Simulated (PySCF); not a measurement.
**Data sheet of HCdF (SMILES [F][CdH])**

```
quantity                         value                     level  conditions
--------------------------  ----------  ------------------------  ----------
dipole moment                   2.86 D  M06-2X/def2-TZVPD, PySCF         [1]
dipole moment                   2.71 D  r2SCAN/def2-TZVPD, PySCF         [1]
highest occupied level       -10.48 eV  M06-2X/def2-TZVPD, PySCF         [1]
highest occupied level        -8.10 eV  r2SCAN/def2-TZVPD, PySCF         [1]
mean static polarisability  29.4 bohr³  M06-2X/def2-TZVPD, PySCF         [1]
mean static polarisability  31.4 bohr³  r2SCAN/def2-TZVPD, PySCF         [1]
orbital gap                   10.10 eV  M06-2X/def2-TZVPD, PySCF         [1]
orbital gap                    6.58 eV  r2SCAN/def2-TZVPD, PySCF         [1]
```

[1] gas phase, geometry B3LYP-D3(BJ)/def2-TZVPD.

Each value carries the errors of the level beside it; levels differ from row to row.
